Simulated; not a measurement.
BeS:
```cif
data_BeS
_chemical_formula_sum 'S1 Be1'
_space_group_name_H-M_alt 'P 1'
_space_group_IT_number 1
_cell_length_a 3.39149
_cell_length_b 3.39149
_cell_length_c 3.39149
_cell_angle_alpha 60.000
_cell_angle_beta 60.000
_cell_angle_gamma 60.000
loop_
_space_group_symop_operation_xyz
  'x, y, z'
loop_
_atom_site_label
_atom_site_type_symbol
_atom_site_fract_x
_atom_site_fract_y
_atom_site_fract_z
_atom_site_occupancy
S1 S 0.75000 0.75000 0.75000 1
Be1 Be 0.00000 0.00000 0.00000 1
```

Relaxed with LDA (plane waves, PAW). Indices refer to the conventional cell of F-43m, a = b = c = 4.7963 Å, α = β = γ = 90.00°.

Task: Simulate the powder diffraction pattern (Co Kα, λ = 1.79026 Å; lines above 1 %) up to 2θ = 90°.

Result: Simulated powder pattern, Co Kα, λ = 1.79026 Å (kinematic, ideal powder, no thermal factors, no anomalous dispersion; the 30 strongest lines at most, above 1 %, up to 2θ = 90°):

```csv
2θ (°),d (Å),I/Imax (%),hkl
37.72,2.769,100,(111)
43.83,2.398,30,(200)
63.72,1.696,38,(220)
76.48,1.446,33,(311)
80.56,1.385,6.2,(222)
```

Symmetry was held in the LDA relaxation; phonons on a q-mesh show no instability.

Potentials: the later of the program's two PAW sets.
